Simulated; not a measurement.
A slice through ZnSnP2 (chalcopyrite). The slice is one period of a (001) plane (indices of the conventional cell) through atoms, with edges u (5.62 Å) and v (5.62 Å, at 90° to u); positions are given as fractions (u, v).

Calculation: PBEsol (plane waves to 420 eV, PAW, scalar-relativistic). k mesh 8×8×8. Near the nuclei the fields are pseudised (PAW); where an atom keeps semicore shells as valence, they peak there. Relaxed ZnSnP2 has the space group of a phase filed in the COD or a table of measured cells, and wasn't matched to it further. ZnSnP2 was relaxed with its symmetry unable to fall.

```
|@@#*+=-::...         ..:::-=+*#@|
|%#*+=--:::..        ...:::--=+*#|
|**+==--:::...      ....:::--==+*|
|++==---:::....    ....::::---==+|
|==----:::::..........:::::-----=|
|------::::::........::::::::----|
|::::::::::::::::::::::::::::::::|
|::::::::::::::::::::::::::::::::|
|.:::::::::::----------:::::::::.|
|....::::::-------------:::::....|
|.....::::----=======---::::.....|
|  ....:::---==+++++==---::....  |
|   ....::--==+**#**+==--::...   |
|    ...::--=+*#####*+=--::..    |
|     ..::--=+*#%%%#*+=--::..    |
|     ..::--=+##%%%##+=--::..    |
|     ..::--=+*#%%%#*+=--::..    |
|     ..::--=+*#####*+=--::...   |
|    ...::--==+**#**+==--::....  |
|   ....::---==+++++==---:::.... |
|......::::---=======----::::....|
|.....:::::-------------::::::...|
|..:::::::::----------:::::::::::|
|::::::::::::::::::::::::::::::::|
|::::::::::::::::::::::::::::::::|
|-----::::::::........::::::-----|
|==-----:::::..........:::::----=|
|++==---::::....    ....:::---==+|
|**+==--:::....      ...:::--==+*|
|%#*+=--:::...        ..:::--=+*#|
|@@#*+=-:::..         ...::-=+*#@|
|@@%*+=-::...         ...::-=+*%@|
```
Scale: ten equal steps from -1.74 (start of ' ') to 1.66 (end of '@'), in the order ' .:-=+*#%@'. Values: log₁₀ of the valence density in e/Å³. The map has 32 points along u (one character each, u = 0 at the left) and 32 along v (v = 0 in the bottom row). The scale is logarithmic, as a density can span decades between atoms and voids.

Problem. Where are the atoms on this slice, and which are they?

Solution. Zn at (0.00, 0.00); Sn at (0.50, 0.50).
